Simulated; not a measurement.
Here is the system:

CaTiO3:
Space group Pm-3m (No. 221); a = b = c = 3.882 Å, α = β = γ = 90.00°

```json
[
 {"atom": "Ca", "site": "1a", "symmetry": "m-3m", "x": "0.0000", "y": "0.0000", "z": "0.0000"},
 {"atom": "Ti", "site": "1b", "symmetry": "m-3m", "x": "0.5000", "y": "0.5000", "z": "0.5000"},
 {"atom": "O", "site": "3c", "symmetry": "4/mm.m", "x": "0.0000", "y": "0.5000", "z": "0.5000"}
]
```

This is the PBE-relaxed structure.

Problem. All from PBE in a plane-wave PAW code, unless another level is named. Give the electron effective mass, band 3 of 3 at the edge.

Solution. 0.39 along [100], 0.39 along [110], 0.52 along [111] (mₑ).

Problem. Give the smallest direct gap on the standard path.

Solution. 2.35 eV.

Problem. Predict the formation energy from the elements (no fitted shifts).

Solution. -3.06 eV/atom.

Problem. Predict the weight of the valence-edge state by species (Voronoi cells).

Solution. O 99 %.

Problem. Next, the weight of the conduction-edge state by species (Voronoi cells)?

Solution. Ti 78 %, O 18 %, Ca 4 %.

The cell is a constructed one: a structure type filled with these elements; the Crystallography Open Database files this formula in space group No. 221, but the cells were not matched. Its standing as an ambient phase is unchecked. The cell was relaxed with PBE under the symmetry of its start; its stability against distortions is not shown here. The run is not spin-polarised. The references are the lowest solids computed at this level, not always the standard phases (solids in place of the gases).

Potentials: the later of the program's two PAW sets.
